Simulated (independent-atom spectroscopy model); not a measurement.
Sm₂Se₃O₉: electron backscattering and penetration

Material: Sm₂Se₃O₉, density 5.373 g/cm³ (from a DFT-relaxed cell). Monte Carlo simulation with 6000 electron tracks, free-atom Dirac elastic cross sections and the Joy-Luo stopping power; no straggling, secondaries or channelling.

Input settings:

```yaml
task: "sem"
elements: ["Sm", "Se", "O"]
counts: [2, 3, 9]
density: 5.373   # g/cm^3
beam_energy: [15, 30, 50]   # keV
tilt: 0   # deg
```

Beam tilt 0° from the normal.

```
beam (keV)  backscatter coefficient  mean exit energy / beam energy  depth holding 99 % of tracks (nm)  median deposition depth (nm)  radius holding 90 % of exits (nm)
        15                     0.34                            0.71                               1100                           330                                590
        30                     0.33                            0.71                               3400                          1000                               1900
        50                     0.35                            0.72                               7900                          2400                               4400
```

Run: 2.8 s of CPU time on 1 thread of Intel(R) Xeon(R) Processor @ 2.60GHz (shared host), peak memory 0.87 GiB.
